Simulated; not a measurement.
A plane-wave DFT run (scalar-relativistic PAW potentials unless the input names others): input and command.

```yaml
crystal:
  lattice:
    - [2.5060465242, 0.0, 0.0]
    - [-1.2530232621, 2.170299953, 0.0]
    - [0.0, 0.0, 6.2578725501]
  atoms:
    - { symbol: C, position: [0.3333333333, 0.6666666667, 0.0] }
    - { symbol: C, position: [0.6666666667, 0.3333333333, 0.0] }
    - { symbol: Li, position: [0.0, 0.0, 0.5] }
basis:
  ecutwfc: 420
kpoints:
  mp_grid: { grid: [18, 18, 6] }
hamiltonian:
  xc: pbe
  dispersion: d3bj
scf:
  occupations: { method: gaussian, width: 0.1 }
  convergence: { dr2_threshold: 1.0e-16 }
  max_iter: 75
output:
  forces: true
  eigenvalues: true
  stress: true
```

```bash
dft run input.yaml --threads 2 --pin off --max-ram 5120MiB --backend cpu --events-out ev --progress --plain --runs-dir out
```

Abridged log:
```
Pseudopotentials: kind: paw
Pseudopotential: C, paw, valence charge 4, recommended cutoff 420 eV (normal)
Pseudopotential: Li, paw, valence charge 3, recommended cutoff 420 eV (normal)
Functional definition: PBE
Crystal: 3 atoms, lattice volume = 34.036 Å³
Basis set: ecut = 420 eV, 687 PW (Γ), exchange–correlation on 36×36×90 points (8 copies of the dense FFT grid, shifted against one another)
Bands: 10, of which v1, the nominal top of the filled ones, is band 6 counted from 1 (5 counted from 0)
Symmetry: 24 space group operations
Space group: P6/mmm (ITA 191), of the structure as read, at distance tolerance 3.2e-5 Å
k-points: 148 of 1944
Initial density: superposition of atomic densities (neutral atoms: chi_scale 0, normalization atom), corrected by the library's trained network
Initial wavefunctions: pseudopotential atomic-orbital guess
Functional: x = pbe(κ = 0.804, μ = 0.21951497), c = pbe(β = 0.06672455)
SCF iter   1: F=—  HF=-706.187003 eV  |F-HF|=—  |Δ(HF+E_count)|=         —  Δρ=3.22e-3  dr2=4.65e-3  ethr=1.77e-3  ⟨swp⟩=4.5  Hψ=8432  notcnv=0
SCF iter   2: F=—  HF=-706.187208 eV  |F-HF|=—  |Δ(HF+E_count)|=   2.05e-4  Δρ=2.15e-3  dr2=2.35e-3  ethr=4.23e-5  ⟨swp⟩=1.6  Hψ=2895  notcnv=0
SCF iter   3: F=—  HF=-706.187080 eV  |F-HF|=—  |Δ(HF+E_count)|=   1.27e-4  Δρ=4.11e-4  dr2=9.36e-5  ethr=2.13e-5  ⟨swp⟩=2.0  Hψ=2119  notcnv=0
SCF iter   4: F=—  HF=-706.187078 eV  |F-HF|=—  |Δ(HF+E_count)|=   2.60e-6  Δρ=8.47e-5  dr2=8.99e-7  ethr=8.51e-7  ⟨swp⟩=2.3  Hψ=2108  notcnv=0
SCF iter   5: F=—  HF=-706.187079 eV  |F-HF|=—  |Δ(HF+E_count)|=   9.14e-7  Δρ=1.30e-5  dr2=1.87e-7  ethr=8.17e-9  ⟨swp⟩=2.1  Hψ=1976  notcnv=0
SCF iter   6: F=—  HF=-706.187079 eV  |F-HF|=—  |Δ(HF+E_count)|=   2.86e-8  Δρ=2.93e-6  dr2=4.10e-9  ethr=1.70e-9  ⟨swp⟩=1.2  Hψ=1472  notcnv=0
SCF iter   7: F=—  HF=-706.187079 eV  |F-HF|=—  |Δ(HF+E_count)|=   1.15e-9  Δρ=7.67e-7  dr2=1.16e-10  ethr=3.73e-11  ⟨swp⟩=2.1  Hψ=1879  notcnv=0
SCF iter   8: F=—  HF=-706.187079 eV  |F-HF|=—  |Δ(HF+E_count)|=  7.84e-12  Δρ=9.35e-8  dr2=1.62e-12  ethr=1.05e-12  ⟨swp⟩=2.5  Hψ=2149  notcnv=0
SCF iter   9: F=—  HF=-706.187079 eV  |F-HF|=—  |Δ(HF+E_count)|=  3.41e-13  Δρ=3.89e-9  dr2=1.68e-15  ethr=1.48e-14 (applied; sched 1.00e-12)  ⟨swp⟩=2.6  Hψ=2295  notcnv=0  defer=37
SCF iter  10: F=-706.187079 eV  HF=-706.187079 eV  |F-HF|=1.14e-13  |Δ(HF+E_count)|=    0.00e0  Δρ=1.03e-10  dr2=2.20e-18  ethr=1.00e-12  ⟨swp⟩=4.0  Hψ=4194  notcnv=0
SCF 1 converged in 10 iterations: F = -706.187079 eV  dr2 = 2.20e-18
SCF converged after 10 iterations
Free energy (F): -706.187079 eV
Harris-Foulkes:  -706.187079 eV  (|F-HF|=1.14e-13)
Internal energy: -706.184019 eV  (E = F + TS)
E sigma→0 (E₀):  -706.185549 eV
Entropy (-TS):   -0.003060 eV (-1.020 meV/atom)
Fermi energy:    5.299586 eV
  E_disp       = -0.496766  (pairwise vdW)
--- Forces (eV/Å), atoms counted from 1 ---
  atom   1  C      0.00000000     0.00000000     0.00000000
  atom   2  C      0.00000000     0.00000000     0.00000000
  atom   3  Li     0.00000000     0.00000000     0.00000000
--- Stress (GPa, compression-positive) ---
        0.011609       0.000000       0.000000
        0.000000       0.011609       0.000000
        0.000000       0.000000       0.020146
  P = ⅓ Tr σ = 0.0145 GPa (0.145 kbar)
```

One setting here is needlessly strict: a threshold far tighter than needed (scf.convergence.dr2_threshold: not typed → 1e-16). It leaves the result as it was and can only cost iterations: the run converged in 10 SCF iterations with an energy at zero smearing within 0.01 meV/atom of the reference's, pressure 0.01 GPa, largest force 0.000 eV/Å, no gap on the mesh. A reference run on usual settings, whose relaxation ended at this geometry, converged, and the end of its own relaxation has pressure 0.01 GPa, largest force 0.000 eV/Å, no gap on the mesh.

Time: 0.89 s on 2 threads of Intel(R) Xeon(R) 6975P-C (Granite Rapids), on a shared host, peak memory 0.38 GiB.